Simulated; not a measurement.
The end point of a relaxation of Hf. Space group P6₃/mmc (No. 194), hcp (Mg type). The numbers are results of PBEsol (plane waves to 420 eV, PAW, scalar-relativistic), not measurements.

```cif
data_Hf2
_chemical_formula_sum 'Hf2'
_space_group_name_H-M_alt 'P63/mmc'
_space_group_IT_number 194
_space_group_name_Hall '-P 6c 2c'
_cell_length_a 3.15907
_cell_length_b 3.15907
_cell_length_c 4.99987
_cell_angle_alpha 90.000
_cell_angle_beta 90.000
_cell_angle_gamma 120.000
loop_
_atom_site_label
_atom_site_type_symbol
_atom_site_symmetry_multiplicity
_atom_site_Wyckoff_symbol
_atom_site_fract_x
_atom_site_fract_y
_atom_site_fract_z
_atom_site_occupancy
Hf1 Hf 2 d 0.66667 0.33333 0.25000 1
```

- Volume per atom = 21.61 Å³
- Band gap = zero (metallic)
- Density of states at the Fermi level = about 0.70 states/eV/atom (0.05 eV Fermi–Dirac broadening, 17×17×9 k-mesh)
- Shortest distances = Hf–Hf 3.09 Å
- k-mesh = 17×17×9

No spin polarisation in the result.

The run could not lose the symmetry of its start.

It was reached from a disturbed copy of a Im-3m (No. 229) cell (bcc (W type)), against which it lies -0.17 eV/atom.
